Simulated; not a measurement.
## CaSn2O5: field gradients at two levels of theory

Cell: a computed structure from the Materials Project (it need not be an observed phase), atoms as given.

Space group Cmcm (No. 63); a = 4.0011, b = 10.9183, c = 10.8637 Å.

```csv
site,Wyckoff,site symmetry,x,y,z
Ca,4c,m2m,0.5000,0.3074,0.7500
Sn,8f,m..,0.5000,0.6318,0.5629
O7,4c,m2m,0.5000,0.3015,0.2500
O9,8f,m..,0.5000,0.8057,0.0532
O13,8f,m..,0.5000,0.4526,0.6092
```

One atom of each set is listed; the run and its k-mesh use a cell of 16 atoms with edges of 5.81, 5.81, 10.86 Å.

First run. Computed with an electronic-structure code: DFT, PBE, plane waves and PAW, scalar-relativistic, 420 eV cutoff, Γ-centred 6×6×2 k-points, Fermi–Dirac smearing 0.02 eV.

```tsv
site	V_zz (10²¹ V/m²)	η
Ca	2.70	0.45
Sn	4.59	0.81
O7	11.05	0.32
O9	-8.43	0.67
O13	8.11	0.66
```

Second run. The same atoms and settings, except that the functional is r2SCAN and the cutoff is 500 eV.

(1) Given the first result, estimate the second.

## Answers

(1) 

```csv
site,V_zz,η,change of V_zz
Ca,2.75,0.47,+0.05
Sn,4.54,0.82,-0.05
O7,11.04,0.35,-0.01
O9,-8.30,0.66,+0.13
O13,7.98,0.57,-0.13
```

The largest change of V_zz is on O9, from -8.43 to -8.30. The whole tensor moves most on O13, by 0.48 along its most changed direction. In per cent, |V_zz| changes by +2 on Ca, -1 on Sn, -2 to 0 on O (all sites that start above 0.5). Isomer shifts (Sn against SnO₂, from the density at the nucleus and a line fitted to measured compounds for each functional; the lines scatter by about 0.1 mm/s, so smaller changes between functionals mean little): Sn 0.24 → 0.23 mm/s.

Without spin–orbit coupling (the program notes it for Sn) the gradients can shift by some per cent, and by up to a factor of two, as the program warns.
For the second run: At this cell the r2SCAN pressure is -6 GPa, so with r2SCAN the cell would shrink if it were relaxed. The entry's cell may itself be off. The largest force is 0.5 eV/Å, so the atoms aren't at the calculated equilibrium and relaxing them would move these values. With these PAW files V_zz is typically within 2 to 3 % of all-electron values, but misses above 10 % occur on Sn.

Time and hardware: of two timed runs behind this (inputs of 16 atoms), the shorter needed 44 s of wall time and the longer 80 s, on one thread of Arm Neoverse V2. Launch command: `dft run input.yaml --threads 1 --pin off --max-ram 2560MiB --backend cpu --events-out ev --progress --plain --runs-dir out`. The hosts were shared, and the program was a development build.
